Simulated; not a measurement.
Al2BiAs as one 4-atom ordering (R3m) on the zincblende lattice at its r2SCAN geometry, in a plane-wave code. The base run uses HSE06 on a modest mesh; each further run changes one setting, sensibly or not. Doubtful ones may also carry a cap on iterations. All numbers are computed, and spin polarisation is off unless an edit sets a moment.

Base input:
```yaml
crystal:
  lattice:
    - [2.1258430812, 1.2273560751, 6.9685935388]
    - [-2.1258430812, 1.2273560751, 6.9685935388]
    - [0.0, -2.4547121504, 6.9685935387]
  atoms:
    - { symbol: As, position: [-0.0004371783, -0.0004371783, -0.0004371783] }
    - { symbol: Bi, position: [0.5010418884, 0.5010418884, 0.5010418884] }
    - { symbol: Al, position: [0.6318111293, 0.6318111293, 0.6318111293] }
    - { symbol: Al, position: [0.1175841606, 0.1175841606, 0.1175841606] }
kpoints:
  mp_grid: { grid: [4, 4, 4] }
hamiltonian:
  xc: hse06
scf:
  occupations: { method: fermi_dirac, width: 0.02 }
  n_extra_bands: 5
output:
  forces: true
  stress: true
  eigenvalues: true
  write_density: true
  write_potential: true
  elf: true
  volumetric_format: npy
```

Base results:
```
Basis set: ecut = 420 eV, 2135 PW (Γ), FFT grids on a1−a2, a2, −a2+a3
Symmetry: 6 space group operations
Space group: R3m (ITA 160)
k-points: 13 of 64 (time reversal used)
Exchange kernel: α = 0.2500, screened, ω = 0.2079 Å⁻¹, Wigner–Seitz truncation, v(0) = 1040.0318 eV·Å³, q-mesh 4×4×4
hybrid SCF converged: 2 outer / 12 inner (+9 warm-up)
Free energy (F): -18334.110083 eV
Fermi energy:    6.879264 eV
--- Forces (eV/Å), atoms counted from 1 ---
  atom   1  As      0.00000      0.00000    -0.00633
  atom   2  Bi      0.00000      0.00000    -0.02624
  atom   3  Al      0.00000      0.00000    -0.03049
  atom   4  Al      0.00000      0.00000      0.06300
--- Stress (GPa, compression-positive) ---
        0.162808       0.000000       0.000000
        0.000000       0.162808       0.000000
        0.000000       0.000000      -0.541216
  P = ⅓ Tr σ = -0.0719 GPa (-0.719 kbar)
--- Band table (eV; the first three rows and the last of 13) ---
  k-point 0: bands = […, 0.0356, 4.5832, 4.5832, 5.9732, 6.6973, 6.6973, 7.0473, 8.4707, 10.2430, 10.2430, …]
  k-point 1: bands = […, 0.3966, 2.2750, 3.3219, 4.0488, 5.0645, 5.6707, 8.6607, 9.6447, 10.0450, 11.4494, …]
  k-point 2: bands = […, 0.2505, 0.7677, 2.9295, 3.3589, 3.6394, 4.9851, 8.3255, 9.3072, 11.1618, 11.3980, …]
  k-point 12: bands = […, 2.0553, 2.4650, 4.6505, 4.6505, 6.4530, 6.4530, 7.7366, 9.2127, 10.7439, 10.7439, …]
```
The gap over this mesh is 0.350 eV.

Command: `dft run input.yaml --threads 4 --pin off --max-ram 3686MiB --backend cpu --events-out ev --progress --plain --runs-dir out`. It took 34 s on 4 threads of Arm Neoverse V1, on a shared host, load about 0.4 per core; peak host memory 1.9 GiB.

Q: The input is altered as follows. How does the run end?
```yaml
hamiltonian:
  xc:
    exchange: pbe
    correlation: pbe
    exx: { coeff: 0.35, omega: 0.2078 }
```

A: That is 35 % exact exchange, screened with ω = 0.2078 1/Å, against HSE06's 25 % screened at 0.208 1/Å. The mean stress moves by -0.7 GPa and the gap on the mesh by +0.286 eV (to 0.636). Totals of different functionals aren't comparable.
```
Basis set: ecut = 420 eV, 2135 PW (Γ), FFT grids on a1−a3, a2−a3, a3
Exchange kernel: α = 0.3500, screened, ω = 0.2078 Å⁻¹, Wigner–Seitz truncation, v(0) = 1040.7125 eV·Å³, q-mesh 4×4×4
hybrid SCF converged: 3 outer / 15 inner (+9 warm-up)
Free energy (F): -18336.574925 eV
Fermi energy:    6.868315 eV
--- Forces (eV/Å), atoms counted from 1 ---
  atom   1  As      0.00000      0.00000      0.00749
  atom   2  Bi      0.00000      0.00000    -0.04570
  atom   3  Al      0.00000      0.00000    -0.05249
  atom   4  Al      0.00000      0.00000      0.09071
--- Stress (GPa, compression-positive) ---
       -0.503518       0.000000       0.000000
        0.000000      -0.503518       0.000000
        0.000000       0.000000      -1.181445
  P = ⅓ Tr σ = -0.7295 GPa (-7.295 kbar)
```

Q: The input is altered as follows. How does the run end?
```yaml
scf:
  mixing: { preconditioner: kerker }
```

A: It converges in 24 iterations against the base's 21. This key steers the way to the solution, not the solution: the results stay as they were.

Q: Predict the outcome of this edit.
```yaml
scf:
  occupations: { method: methfessel_paxton, width: 0.05 }
```

A: Energy, stress and gap stay within 1 meV an atom, 0.1 GPa and 0.005 eV of the base.

Q: Predict the outcome of this edit.
```yaml
hamiltonian:
  xc:
    exchange: pbe
    correlation: pbe
    exx: { coeff: 0.1, omega: 0.2078 }
```

A: That is 10 % exact exchange, screened with ω = 0.2078 1/Å, against HSE06's 25 % screened at 0.208 1/Å. The mean stress moves by +1.2 GPa and the gap on the mesh by -0.350 eV (no gap is left). Totals of different functionals aren't comparable.
```
Basis set: ecut = 420 eV, 2135 PW (Γ), FFT grids on a1−a3, a2−a3, a3
Exchange kernel: α = 0.1000, screened, ω = 0.2078 Å⁻¹, Wigner–Seitz truncation, v(0) = 1040.7125 eV·Å³, q-mesh 4×4×4
hybrid SCF converged: 2 outer / 11 inner (+9 warm-up)
Free energy (F): -18330.469636 eV
Internal energy: -18330.468434 eV  (E = F + TS)
E sigma→0 (E₀):  -18330.469035 eV
Entropy (-TS):   -0.001202 eV (-0.301 meV/atom)
Fermi energy:    6.901059 eV
--- Forces (eV/Å), atoms counted from 1 ---
  atom   1  As      0.00000      0.00000    -0.03906
  atom   2  Bi      0.00000      0.00000      0.03820
  atom   3  Al      0.00000      0.00000      0.06377
  atom   4  Al      0.00000      0.00000    -0.06289
--- Stress (GPa, compression-positive) ---
        1.359614       0.000000       0.000000
        0.000000       1.359614       0.000000
        0.000000       0.000000       0.648641
  P = ⅓ Tr σ = 1.1226 GPa (11.226 kbar)
```

Spin-orbit coupling is left out; in compounds of Pb, Bi, Tl or Hg it can lower a gap by up to about 1 eV, split its edges or invert the bands.

The stress of a hybrid is loosely converged in these runs.
